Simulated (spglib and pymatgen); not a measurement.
Space group P6/mmm (No. 191); a = 5.033 Å, b = 5.033 Å, c = 2.929 Å, α = 90.00°, β = 90.00°, γ = 120.00°

```csv
atom,site,symmetry,x,y,z
Y,1a,6/mmm,0.0000,0.0000,0.0000
Co,3g,mmm,0.5000,0.5000,0.5000
B,2c,-6m2,0.3333,0.6667,0.0000
```

Decompose the zone-centre vibrations into irreducible representations and say which are IR or Raman active.

Point group 6/mmm, 6 atoms in the primitive cell, 18 modes. Γ = B1g + E2g + 3A2u + B1u + B2u + 4E1u + E2u. Acoustic: A2u + E1u. IR active: 2A2u + 3E1u. Raman active: E2g. Silent: B1g + B1u + B2u + E2u. (Labels as in phonopy's character tables, standard setting.)

The structure is the DFT-relaxed one (GGA, GGA+U or r2SCAN) of Materials Project entry mp-5019. Analysis: spglib and pymatgen, 0.01 Å.
